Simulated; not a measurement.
The relaxed structure here is a generated cell of Nb: the first start was made by placing the elements on the sites of a structure type, and the end was not matched to a known phase here, so it may be hypothetical. Known forms of Nb include space group No. 229.

The end point of a relaxation of Nb. Space group I4₁/amd (No. 141), AFLOW prototype A_tI4_141_a (A5, as in Sn). Method: PBEsol (plane waves to 420 eV, PAW, scalar-relativistic).

```cif
data_Nb2
_chemical_formula_sum 'Nb2'
_space_group_name_H-M_alt 'P 1'
_space_group_IT_number 1
_cell_length_a 3.88505
_cell_length_b 3.88505
_cell_length_c 3.88505
_cell_angle_alpha 97.552
_cell_angle_beta 97.552
_cell_angle_gamma 137.490
loop_
_space_group_symop_operation_xyz
  'x, y, z'
loop_
_atom_site_label
_atom_site_type_symbol
_atom_site_fract_x
_atom_site_fract_y
_atom_site_fract_z
_atom_site_occupancy
Nb1 Nb 0.75000 0.25000 0.50000 1
Nb2 Nb 0.00000 0.00000 0.00000 1
```

```yaml
volume_per_atom: 18.46 Å³
band_gap: no gap (metallic)
Density of states at the Fermi level: about 1.1 states/eV/atom (0.05 eV Fermi–Dirac broadening, 19×19×19 k-mesh)
shortest_distances: Nb–Nb 2.66 Å
k-mesh: 19×19×19
```

Band energies at high-symmetry points (eV from the Fermi level; labels of this space group; no spin-orbit coupling), from −5 eV up to 1.14 eV:

```csv
point,energies
Γ,-4.54 -2.62 -2.04 -1.25
X,-3.48 -3.48 -1.75 -1.75 -0.20 -0.20
M,-3.26 -3.26 -1.19 -1.19 0.69 0.69
Z,-2.71 -2.71 -1.73 -0.95 -0.02 0.01
Z0,-2.71 -2.71 -1.73 -0.95 -0.02 0.01
P,-3.29 -3.29 -2.71 -2.71 0.73 0.73
N,-3.67 -3.60 -2.16 -1.33 0.40 0.90 1.14
```

The run was made without spin polarisation, so magnetic order was not tested.

The run could not lose the symmetry of its start, so the end can be a saddle point.

All atoms sit on sites fixed by symmetry, so only the cell could relax.
